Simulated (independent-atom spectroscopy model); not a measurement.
Electron backscattering and penetration of Ca₄As₂O

Material: Ca₄As₂O, density 3.402 g/cm³ (from a DFT-relaxed cell). Monte Carlo simulation with 6000 electron tracks, free-atom Dirac elastic cross sections and the Joy-Luo stopping power; no straggling, secondaries or channelling.

Beam tilt 70° from the normal.

```
beam (keV)  backscatter coefficient  mean exit energy / beam energy  depth holding 99 % of tracks (nm)  median deposition depth (nm)  radius holding 90 % of exits (nm)
         2                     0.53                            0.75                                 56                            12                                 37
         3                     0.54                            0.77                                100                            23                                 69
        50                     0.56                            0.82                              11000                          2900                               6700
```

Run: 1.4 s of CPU time on 1 thread of Intel(R) Xeon(R) Processor @ 2.60GHz (shared host), peak memory 0.87 GiB.
